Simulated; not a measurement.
BeO (wurtzite, P6_3mc) at seven volumes, plane-wave PAW PBE, shape and atoms relaxed at each. One row is withheld.

```
V (Å³/atom)  P (GPa)  gap on the k-mesh (eV)
-----------  -------  ----------------------
6.381          23.53                    8.46
6.592          14.54                    8.10
6.802           6.76                    7.77
7.012           0.01                    7.45
7.223              ?                       ?
7.433         -10.93                    6.87
7.643         -15.35                    6.60
```

Question: Fit the shown pressures and predict the withheld one.

Answer: P = (3/2)B₀(x^(7/2) − x^(5/2))[1 + (3/4)(B′ − 4)(x − 1)] with x = (V₀/V)^(2/3). Least squares on the six rows gives V₀ = 7.013 Å³/atom, B₀ = 209 GPa, B′ = 3.71. At V = 7.223, x = 0.9805 and P = -5.84 GPa. The run itself gave -5.84 GPa.

Question: Do the same for the gap.

Answer: A parabola in y = ln(V/V₀) gives E_g = 7.45 + (-10.3)y + (5)y² eV; at y = 0.0295 that is 7.15 eV. The run gave 7.16 eV.

Symmetry was held in the PBE relaxation.

Potentials: the later of the program's two PAW sets.
